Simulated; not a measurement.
Input:

Ba$_{2}$ZnN$_{2}$:
```
CELL_PARAMETERS angstrom
     -2.09977     2.09977     6.47857
      2.09977    -2.09977     6.47857
      2.09977     2.09977    -6.47857
ATOMIC_POSITIONS crystal
  Ba 0.65611 0.65611 0.00000
  Ba 0.34389 0.34389 0.00000
  Zn 0.00000 0.00000 0.00000
  N  0.85810 0.85810 0.00000
  N  0.14190 0.14190 0.00000
```

This is the PBE-relaxed structure.

**Question.** All from plane-wave PAW PBE, unless another level is named. Give the band gap.

**Answer.** 0.54 eV (indirect).

**Question.** Predict the smallest direct gap on the standard path.

**Answer.** 0.61 eV.

**Question.** And the conduction-band minimum?

**Answer.** at X (2 equivalent valleys).

**Question.** Predict the valence-band maximum.

**Answer.** at Γ.

Space group I4/mmm. The first step of the workflow began from a Materials Project structure, measured or hypothetical; the Crystallography Open Database files this formula in space group No. 139, but the cells were not matched. Its standing as an ambient phase is unchecked. The PBE relaxation kept the symmetry of its start; whether a distortion lowers the energy is not shown. Spin–orbit coupling is left out wherever it is not named.

Potentials: the later of the program's two PAW sets.
